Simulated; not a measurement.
Starting cell, SiO$_{2}$ in the seifertite structure (space group Pbcn):

```xyz
12
Lattice="4.0815 0.0000 0.0000 0.0000 5.0407 0.0000 0.0000 0.0000 4.4959" Properties=species:S:1:pos:R:3 pbc="T T T"
Si     0.0000     3.2870     1.1240
Si     2.0407     4.2741     3.3719
Si     2.0407     0.7667     1.1240
Si     0.0000     1.7537     3.3719
O      3.1363     1.9298     0.3604
O      2.9859     0.5905     2.6084
O      2.9859     4.4502     0.3604
O      3.1363     3.1109     2.6084
O      0.9452     3.1109     4.1355
O      1.0956     4.4502     1.8876
O      1.0956     0.5905     4.1355
O      0.9452     1.9298     1.8876
```

The atoms are displaced by Q × the pattern below (from a DFPT mode at Γ of 596 cm⁻¹, largest move 1; Q in Å), at fixed cell.

```json
[
 {"atom": "Si1", "x": "0.060", "y": "0.000", "z": "0.163"},
 {"atom": "Si2", "x": "0.060", "y": "0.000", "z": "-0.163"},
 {"atom": "Si3", "x": "-0.060", "y": "0.000", "z": "0.163"},
 {"atom": "Si4", "x": "-0.060", "y": "0.000", "z": "-0.163"},
 {"atom": "O5", "x": "0.521", "y": "0.664", "z": "0.536"},
 {"atom": "O6", "x": "0.521", "y": "0.664", "z": "-0.536"},
 {"atom": "O7", "x": "-0.521", "y": "0.664", "z": "0.536"},
 {"atom": "O8", "x": "-0.521", "y": "0.664", "z": "-0.536"},
 {"atom": "O9", "x": "-0.521", "y": "-0.664", "z": "-0.536"},
 {"atom": "O10", "x": "-0.521", "y": "-0.664", "z": "0.536"},
 {"atom": "O11", "x": "0.521", "y": "-0.664", "z": "-0.536"},
 {"atom": "O12", "x": "0.521", "y": "-0.664", "z": "0.536"}
]
```

Calculation: PBEsol (plane waves to 420 eV, PAW, scalar-relativistic). k mesh 7×5×6 (Γ-centred), Fermi-Dirac smearing 0.05 eV. SiO2 was placed on the given prototype; in this space group it isn't among the measured cells at hand, but it is the structure of seifertite, a high-pressure phase; the measured ambient cells at hand have space group No. 92 or 136 or 152 or 180. SiO2 was relaxed with its symmetry unable to fall. The relaxation of SiO2 began in Pca2_1 and ended in this group.

At one point of the scan the forces (eV/Å) are:

```tsv
atom	Fx	Fy	Fz
Si1	0.107	0.059	0.296
Si2	0.107	-0.059	-0.296
Si3	-0.107	0.059	0.296
Si4	-0.107	-0.059	-0.296
O5	0.494	0.651	0.540
O6	0.602	0.741	-0.577
O7	-0.494	0.651	0.540
O8	-0.602	0.741	-0.577
O9	-0.494	-0.651	-0.540
O10	-0.602	-0.741	0.577
O11	0.494	-0.651	-0.540
O12	0.602	-0.741	0.577
```

### Question
Which point is it?
A) Q = -0.033 Å
B) Q = -0.067 Å
C) Q = -0.050 Å
D) Q = -0.100 Å

### Answer
C, Q = -0.050 Å

(A displaced cell: forces are minus the slopes of the energy, force constants its curvatures, and phonons follow from these.)
